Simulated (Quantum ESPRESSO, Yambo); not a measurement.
MoSe₂ monolayer: DFT and GW levels

```xyz
3
Lattice="3.2834 0.0000 0.0000 -1.6417 2.8435 0.0000 0.0000 0.0000 16.3000" Properties=species:S:1:pos:R:3 pbc="T T T"
Se     0.0000     1.8957    -1.6750
Se     0.0000     1.8957     1.6750
Mo     1.6417     0.9478     0.0000
```

The layer was cut from Materials Project entry mp-1634 and relaxed with PBE+D3(BJ) in a cell 16.3 Å high, with the Coulomb interaction truncated along z.

Starting point: PBE (stringent potentials; Quantum ESPRESSO, PseudoDojo norm-conserving, 104 Ry, without SOC). G0W0 in Yambo: 6×6×1 Γ-centred k mesh, bands 20 to 122 and a 6 Ry block in the screening, 122 bands in G with the Bruneval-Gonze terminator, plasmon pole fitted at 27.2 eV, slab-truncated Coulomb interaction, stochastic integration of W near q = 0.

The PBE gap along the band path is 1.55 eV and the PBE gap between the mesh's edge points (K → K) is 1.55 eV. The G0W0 gap between the same points comes out as 2.25 eV.

| k point | band | E PBE (eV) | E QP (eV) | shift (eV) | Z |
|---|---|---|---|---|---|
| Γ | VB | -0.36 | -0.44 | -0.07 | 0.74 |
| Γ | CB | 2.92 | 3.67 | 0.75 | 0.74 |
| M | VB | -0.61 | -0.79 | -0.19 | 0.75 |
| M | CB | 1.96 | 2.80 | 0.83 | 0.72 |
| K | VB | 0.00 | 0.05 | 0.05 | 0.73 |
| K | CB | 1.55 | 2.30 | 0.75 | 0.73 |

Energies count from the PBE valence-band maximum.

Convergence of the G0W0 settings was not tested.

Spin-orbit splittings are left out.
